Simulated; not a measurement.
Yb:
```xyz
1
Lattice="3.7527 0.0000 0.0000 -1.8763 3.2499 0.0000 0.0000 0.0000 26.0000" Properties=species:S:1:pos:R:3 pbc="T T F"
Yb     0.0000     0.0000    13.0000
```
Free-standing layer in the xy plane with vacuum along z and no interaction between images.

Relaxed with r²SCAN+D4.

### Question
All from DFT-r²SCAN+D4 with PAW potentials, unless another level is named. Give the electronic character.

### Answer
metallic.

### Question
Predict the gap with spin–orbit coupling.

### Answer
none.

### Question
What about the work function?

### Answer
2.84 eV.

Space group P6/mmm. The layer was typed in or built on a layer type; whether it exists free-standing was not checked. It is flat by the symmetry kept. The cell was relaxed with r²SCAN+D4 under the symmetry of its start; its stability against distortions is not shown here. The workflow began spin-polarised and lost its moments. The 4f shell is in the valence and is full, so the layer is non-magnetic. No Hubbard U is applied. The pairwise dispersion correction was not fitted to metals. Scalar-relativistic: spin–orbit coupling is off unless named, which matters more the heavier the elements.

Potentials: the later of the program's two PAW sets.
